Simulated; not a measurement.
## NiPt3 and its competing phases

Level of theory: DFT PBE, scalar-relativistic, plane waves, PAW. All cells share a 420 eV cutoff and Γ-centred k meshes spaced at most about 0.3 Å⁻¹ (about 0.25 or finer for metals, 2π included). Spin is collinear.

Formation energies are uncorrected and refer to the elements' standard structures at the same level.

All energies are static (0 K, no zero-point motion). These runs have no spin–orbit coupling, which can matter for Pt. The magnetic state reached may not be the lowest.

The competitors are the elements and 3 reference phases of this chemical system (from databases or known types: Ni3Pt, NiPt, NiPt3), relaxed at the same level; other known phases may be missing.

The candidate was reached from: Ni and Pt ordered on hcp sites.

```
Ni Pt
1.0
     2.74554    0.00000    0.00000
    -1.37277    2.37771    0.00000
     0.00000    0.00000    9.03304
Ni Pt
1 3
Direct
  0.00000 0.00000 0.50000
  0.00000 0.00000 0.00000
  0.33333 0.66667 0.26808
  0.33333 0.66667 0.73192
```

Question: Is it stable, and against what?

Answer: Not the lowest form: another structure of the same formula lies lower. Its formation energy is 0.020 eV/atom. The lowest competing phase at this composition is this:

| phase | space group | source | share of atoms | ΔE_f (eV/atom) |
| --- | --- | --- | --- | --- |
| NiPt3 | Pm-3m (No. 221) | Materials Project | 1.0000 | -0.063 |

The candidate lies 83 meV/atom above this phase. The candidate matches no cell in the subsets of the Crystallography Open Database and the Materials Project at hand. It is metastable at best. Whether it is a true minimum wasn't tested by phonons. It carries parallel moments up to 0.9 μB.
